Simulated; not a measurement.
Monolayer Ti3C2Cl2 (M3X2T2 MXene-type, P-3m1 in the vacuum cell, 7 atoms) under equal strain ε along x and y, atoms relaxed, plane-wave PAW PBE. Strained cells keep size and symmetry, so buckling is not allowed; words on stability below refer to the unstrained layer.

```csv
ε (%),tension xx (N/m)
-4,?
-2,-8.13
0,0.00
2,6.89
4,12.67
```

### Question
Fit the shown tensions and predict the withheld one.

### Answer
A parabola gives σ = -0.02 + 375.8ε + (-1469)ε² N/m, whose slope estimates C11 + C12. At ε = -0.04 that is -17.40 N/m. The run itself gave -17.53 N/m.

The layer was typed in or built on a layer type; whether it exists free-standing was not checked. The cell was relaxed with PBE under the symmetry of its start; whether a distortion lowers the energy is not shown. The run is not spin-polarised.

Potentials: the later of the program's two PAW sets.
